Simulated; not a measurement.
RbCl:
```
CELL_PARAMETERS angstrom
      0.00000     3.30741     3.30741
      3.30741     0.00000     3.30741
      3.30741     3.30741     0.00000
ATOMIC_POSITIONS crystal
  Rb 0.00000 0.00000 0.00000
  Cl 0.50000 0.50000 0.50000
```

Relaxed with r²SCAN.

Question: Which orbitals make up the states near the band edges at the r²SCAN level (PAW)?

Answer: Top 1 eV of the valence band: Cl 3p 96 %. Bottom 1 eV of the conduction band: Rb 5s 78 %, Cl 3s 13 %. Projections are on Löwdin-orthogonalised atomic valence shells; empty p or d shells of many metals are not among them.

Question: Tabulate the density of states.

Answer: States/eV per cell of 2 atoms, in 0.25 eV bins, energy from the valence-band maximum.

```tsv
E (eV)	total	Cl 3p	Rb 5s	Cl 3s
-7.85	0.00	0.00	0.00	0.00
-7.60	0.00	0.00	0.00	0.00
-7.35	0.00	0.00	0.00	0.00
-7.10	0.00	0.00	0.00	0.00
-6.85	0.00	0.00	0.00	0.00
-6.60	0.00	0.00	0.00	0.00
-6.35	0.00	0.00	0.00	0.00
-6.10	0.00	0.00	0.00	0.00
-5.85	0.00	0.00	0.00	0.00
-5.60	0.00	0.00	0.00	0.00
-5.35	0.00	0.00	0.00	0.00
-5.10	0.00	0.00	0.00	0.00
-4.85	0.00	0.00	0.00	0.00
-4.60	0.00	0.00	0.00	0.00
-4.35	0.00	0.00	0.00	0.00
-4.10	0.00	0.00	0.00	0.00
-3.85	0.00	0.00	0.00	0.00
-3.60	0.00	0.00	0.00	0.00
-3.35	0.00	0.00	0.00	0.00
-3.10	0.00	0.00	0.00	0.00
-2.85	0.00	0.00	0.00	0.00
-2.60	0.00	0.00	0.00	0.00
-2.35	0.00	0.00	0.00	0.00
-2.10	0.00	0.00	0.00	0.00
-1.85	0.00	0.00	0.00	0.00
-1.60	0.00	0.00	0.00	0.00
-1.35	0.00	0.00	0.00	0.00
-1.10	0.00	0.00	0.00	0.00
-0.85	0.34	0.30	0.04	0.00
-0.60	5.09	4.64	0.36	0.01
-0.35	10.44	10.13	0.09	0.00
-0.10	8.14	7.97	0.01	0.00
0.15	0.00	0.00	0.00	0.00
0.40	0.00	0.00	0.00	0.00
0.65	0.00	0.00	0.00	0.00
0.90	0.00	0.00	0.00	0.00
1.15	0.00	0.00	0.00	0.00
1.40	0.00	0.00	0.00	0.00
1.65	0.00	0.00	0.00	0.00
1.90	0.00	0.00	0.00	0.00
2.15	0.00	0.00	0.00	0.00
2.40	0.00	0.00	0.00	0.00
2.65	0.00	0.00	0.00	0.00
2.90	0.00	0.00	0.00	0.00
3.15	0.00	0.00	0.00	0.00
3.40	0.00	0.00	0.00	0.00
3.65	0.00	0.00	0.00	0.00
3.90	0.00	0.00	0.00	0.00
4.15	0.00	0.00	0.00	0.00
4.40	0.00	0.00	0.00	0.00
4.65	0.00	0.00	0.00	0.00
4.90	0.00	0.00	0.00	0.00
5.15	0.00	0.00	0.00	0.00
5.40	0.00	0.00	0.00	0.00
5.65	0.03	0.00	0.02	0.00
5.90	0.09	0.00	0.07	0.01
6.15	0.14	0.01	0.11	0.02
6.40	0.19	0.01	0.15	0.02
6.65	0.28	0.01	0.19	0.03
6.90	0.69	0.02	0.25	0.03
7.15	1.06	0.03	0.33	0.03
7.40	1.30	0.04	0.39	0.03
7.65	1.80	0.04	0.48	0.03
7.90	2.89	0.07	0.74	0.03
8.15	3.21	0.08	0.77	0.03
8.40	2.68	0.12	1.06	0.02
8.65	1.00	0.02	0.39	0.01
8.90	0.82	0.01	0.24	0.01
9.15	0.62	0.00	0.06	0.00
9.40	0.56	0.00	0.00	0.00
9.65	0.86	0.00	0.08	0.00
9.90	1.71	0.01	0.14	0.00
10.15	3.45	0.01	0.22	0.00
10.40	4.04	0.02	0.13	0.00
```

Space group Fm-3m (rock salt). The r²SCAN relaxation kept the symmetry of its start; phonons on a q-mesh show no instability. Spin–orbit coupling is left out wherever it is not named.

Potentials: the later of the program's two PAW sets.
